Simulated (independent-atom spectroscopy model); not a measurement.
Model calculation of the refractive index n = 1 − δ + i β from Henke atomic scattering factors, independent atoms; the tables cover 30 eV to 30 keV.

The intended calculation: LaPb₃, density 10.695 g/cm³, photon energy 2293.2 eV.

Question: The run returned δ = 2.234e-05 and β = 5.308e-06. What was wrong with the input?

Answer: The density was typed ten times too small, and δ and β scale with it. The sound input gives δ = 2.234e-04 and β = 5.308e-05. The typed input was:

```yaml
formula: LaPb3
density: 1.0695   # g/cm3
photon_energy: 2293.2   # eV
```
